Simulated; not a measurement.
CaBr2 in space group Pnnm (No. 58; Ca on 2a, Br on 4g) is relaxed with DFT-PBE with PAW potentials. What lattice parameters of the conventional cell result?

a = 6.711 Å, b = 6.966 Å, c = 4.385 Å.

Give the free coordinates with the occupied sites.

In one choice of origin and axes:

```tsv
atom	site	symmetry	x	y	z
Ca	2a	..2/m	0.0000	0.0000	0.0000
Br	4g	..m	0.2754	0.3292	0.0000
```

Is it a metal or does it have a gap at this level?

A gap of 4.55 eV, direct.

The first step of the workflow began from a Materials Project structure, measured or hypothetical; the Crystallography Open Database files this formula in space group No. 58, but the cells were not matched. Its standing as an ambient phase is unchecked. Symmetry was held in the PBE relaxation; its stability against distortions is not shown here. Scalar-relativistic: spin–orbit coupling is off unless named, which matters more the heavier the elements.

Potentials: the later of the program's two PAW sets.
